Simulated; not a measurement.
CdWO4:
```cif
data_Cd2O8W2
_chemical_formula_sum 'Cd2 W2 O8'
_space_group_name_H-M_alt 'P2/c'
_space_group_IT_number 13
_space_group_name_Hall '-P 2yc'
_cell_length_a 5.01290
_cell_length_b 5.89668
_cell_length_c 5.05725
_cell_angle_alpha 90.000
_cell_angle_beta 91.178
_cell_angle_gamma 90.000
loop_
_atom_site_label
_atom_site_type_symbol
_atom_site_symmetry_multiplicity
_atom_site_Wyckoff_symbol
_atom_site_fract_x
_atom_site_fract_y
_atom_site_fract_z
_atom_site_occupancy
Cd1 Cd 2 f 0.50000 0.30960 0.25000 1
W1 W 2 e 0.00000 0.17639 0.75000 1
O1 O 4 g 0.20141 0.09621 0.44676 1
O2 O 4 g 0.24372 0.63113 0.38474 1
```

Relaxed with PBEsol.

Decompose the optical modes at the zone centre into irreducible representations, and say which are infrared and Raman allowed.

Point group 2/m: Γ_opt = 8Ag + 7Au + 10Bg + 8Bu. Infrared: Au, Bu. Raman: Ag, Bg.

Assign frequencies (DFPT, PBEsol in a plane-wave PAW code; without the LO–TO term).

Bg 73, Ag 98, Bu 103, Bg 114, Au 124, Bg 131, Bg 145, Bu 146, Ag 176, Bu 225, Ag 226, Bg 246, Bu 260, Bg 260, Bu 267, Au 278, Ag 300, Au 328, Bg 342, Ag 371, Au 391, Bu 435, Au 486, Bg 502, Ag 539, Bu 539, Au 642, Bg 665, Ag 695, Bg 754, Bu 757, Au 846, Ag 874 cm⁻¹.

Subscripts of B labels follow the axes of the standard setting.

The workflow started from a Materials Project entry (that database holds measured and hypothetical structures alike); the Crystallography Open Database files this formula in space group No. 13, but the cells were not matched. Whether it is the stable phase at ambient conditions was not checked. The PBEsol relaxation kept the symmetry of its start; of distortions, only those at the zone centre were tested. No spin polarisation was allowed. No Hubbard U is applied. Scalar-relativistic: spin–orbit coupling is off unless named, which matters more the heavier the elements.

Potentials: the later of the program's two PAW sets.
